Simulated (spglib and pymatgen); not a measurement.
# ScBRh3 structure problem

Given:

```xyz
5
Lattice="4.0967 0.0000 0.0000 0.0000 4.0967 0.0000 0.0000 0.0000 4.0967" Properties=species:S:1:pos:R:3 pbc="T T T"
Sc     0.0000     0.0000     0.0000
B      2.0483     2.0483     2.0483
Rh     0.0000     2.0483     2.0483
Rh     2.0483     0.0000     2.0483
Rh     2.0483     2.0483     0.0000
```

Problem. Reduce this cell to its standard setting and name the space group.

Solution. Cubic, point group m-3m, Pearson symbol cP5, cubic perovskite structure; the primitive cell holds 5 atoms. Sites, in one of the equivalent choices of origin:

Space group Pm-3m (No. 221); a = b = c = 4.0967 Å, α = β = γ = 90.00°

| atom | site | symmetry | x | y | z |
|---|---|---|---|---|---|
| Sc | 1a | m-3m | 0.0000 | 0.0000 | 0.0000 |
| B | 1b | m-3m | 0.5000 | 0.5000 | 0.5000 |
| Rh | 3c | 4/mm.m | 0.0000 | 0.5000 | 0.5000 |

The structure is the DFT-relaxed one (GGA, GGA+U or r2SCAN) of Materials Project entry mp-569875. Analysis: spglib and pymatgen, 0.01 Å.
